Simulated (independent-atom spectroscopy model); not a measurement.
X-ray fluorescence of NdP₃H₆O₁₂

Material: NdP₃H₆O₁₂, density 2.967 g/cm³ (from a DFT-relaxed cell). Simulated primary fluorescence of a thick homogeneous sample (Sherman equation, xraylib cascade cross sections); no secondary enhancement or detector response. Only a fixed set of main lines is modelled (Kα, Kβ; from Sc Lℓ, Lη, Lα, Lβ1-4,6,15, Lγ1-3; from Gd Mα and Mβ, which are rough), and Siegbahn partners within 80 eV are merged at their weighted mean. Lines under 1 keV or 0.3 % are left out.

Conditions: 15 keV photons, incidence 45°, take-off 45° from the surface.

```csv
energy (keV),assignment,relative intensity,depth (μm)
2.010,"P Kα1,2",1.8,1.8
4.633,Nd Lℓ,3.0,9.4
5.146,Nd Lη,1.5,12
5.228,"Nd Lα1,2",100.0,12
5.722,Nd Lβ1,70.9,15
5.723,Nd Lβ4,12.5,15
5.829,Nd Lβ3,19.3,16
5.893,Nd Lβ6,1.2,16
6.090,"Nd Lβ2,15",23.0,17
6.604,Nd Lγ1,9.2,12
6.894,"Nd Lγ2,3",5.0,10
```

The depth is the 1/e sampling depth of each line in this geometry.

Q: How do the shares of the listed intensity compare with the atomic fractions?

A: Nd: 99.3 % of the intensity, 4.5 % of the atoms; P: 0.7 % of the intensity, 13.6 % of the atoms. Excitation, fluorescence yield and absorption in the matrix differ from line to line. No peak is listed for H, O (not excited, outside the range or under the cut).
